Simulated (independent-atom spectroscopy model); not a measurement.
Model calculation of the refractive index n = 1 − δ + i β from Henke atomic scattering factors, independent atoms; the tables cover 30 eV to 30 keV.

The intended calculation: Ba₃SrCo₄O₁₂, density 5.721 g/cm³, photon energy 12398.4 eV.

**Question.** This was typed. What does the program do?

```yaml
formula: Ba3SrCo4O12
density: -5.721   # g/cm3
photon_energy: 12398.4   # eV
```

**Answer.** It refuses the input: density must be positive. The density has a minus sign. The sound input gives δ = 6.840e-06 and β = 3.542e-07.
